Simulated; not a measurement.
Data sheet: ZrRh₃ (DFT)

ZrRh3:
```cif
data_Rh6Zr2
_chemical_formula_sum 'Rh6 Zr2'
_space_group_name_H-M_alt 'I4/mmm'
_space_group_IT_number 139
_space_group_name_Hall '-I 4 2'
_cell_length_a 3.93483
_cell_length_b 3.93483
_cell_length_c 7.76054
_cell_angle_alpha 90.000
_cell_angle_beta 90.000
_cell_angle_gamma 90.000
loop_
_atom_site_label
_atom_site_type_symbol
_atom_site_symmetry_multiplicity
_atom_site_Wyckoff_symbol
_atom_site_fract_x
_atom_site_fract_y
_atom_site_fract_z
_atom_site_occupancy
Rh1 Rh 2 b 0.00000 0.00000 0.50000 1
Rh2 Rh 4 d 0.00000 0.50000 0.25000 1
Zr1 Zr 2 a 0.00000 0.00000 0.00000 1
```
(The calculation used a cell of 4 atoms; values per cell refer to that cell.)

Space group I4/mmm (No. 139); conventional cell a = b = 3.935 Å, c = 7.761 Å, α = β = γ = 90.00°.

Method: PBEsol in a plane-wave PAW code. Geometry: relaxed at this level of theory. Other levels are named where they apply.

### Cell and energy

```
Quantity                                                       Value
-----------------------------------------------------  -------------
Volume per atom                                             15.02 Å³
Density                                                  11.05 g/cm³
Formation energy from the elements (no fitted shifts)  -0.56 eV/atom
```

### Electronic structure

```
Item                                                                         Value
------------------------------------  --------------------------------------------
Electronic character                                             metallic (no gap)
Density of states at the Fermi level  0.98 states/eV per atom (mean over ±0.08 eV)
Gap with spin–orbit coupling                                       none (metallic)
```

### Mechanics

```
Quantity                             Result
----------------------------------  -------
Bulk modulus (Birch–Murnaghan fit)  230 GPa
Pressure derivative B′                  4.7
```

### Phonons

```
Property                                        Value
-----------------------------  ----------------------
Highest zone-centre frequency                5.68 THz
Zone-centre stability          no imaginary mode at Γ
```

A made-up cell: these elements were put on the sites of a structure type; neither database checked (COD, Materials Project) lists it. COD files the formula under space group No. 221, so this cell is another polymorph or a model. Its standing as an ambient phase is unchecked. The PBEsol relaxation kept the symmetry of its start. No spin polarisation was allowed. As this level gives no gap, phonon frequencies hold no LO–TO term and depend on the k-mesh and smearing (Fermi–Dirac, 0.1 eV here). Axis ratios of metals converge slowly with the k-mesh, so a and c are less sure than the volume. The references are the lowest solids computed at this level, not always the standard phases. Spin–orbit coupling is left out wherever it is not named.

Potentials: the earlier of the program's two PAW sets. The files were generated under PBE; for other functionals the program regenerates the frozen cores, and for LDA and PBEsol the local potential too.
